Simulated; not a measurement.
KNbO3 (tetragonal-perovskite type, space group P4mm)

```
CELL_PARAMETERS angstrom
      3.99203     0.00000     0.00000
      0.00000     3.99203     0.00000
      0.00000     0.00000     4.22854
ATOMIC_POSITIONS crystal
  Nb 0.50000 0.50000 0.45902
  K  0.00000 0.00000 0.94140
  O  0.50000 0.50000 0.89232
  O  0.50000 0.00000 0.40663
  O  0.00000 0.50000 0.40663
```

The volume is varied about the relaxed value V₀ at fixed cell shape. The atoms relax within the cell's symmetry.

Method: PBE (plane waves to 420 eV, PAW, scalar-relativistic). k mesh 8×8×8 (Γ-centred), Fermi-Dirac smearing 0.05 eV. E stands for the smeared free energy. KNbO3 is run without spin polarisation. KNbO3 was relaxed with its symmetry unable to fall. The PAW data are the program's earlier set. This is a high-temperature form of KNbO3. The zero of ΔE is the relaxed starting cell.

**Question.** Predict the ΔE (eV/atom) at V/V₀ = 0.900, 0.925, 0.950, 0.975, 1.025, 1.050, 1.075, 1.100.

**Answer.** 
```csv
V/V₀,ΔE (eV/atom)
0.900,0.0662
0.925,0.0352
0.950,0.0148
0.975,0.0035
1.025,0.0031
1.050,0.0119
1.075,0.0255
1.100,0.0432
```

(Under strain, the slope of the energy per volume gives the stress and its curvature an elastic modulus.)
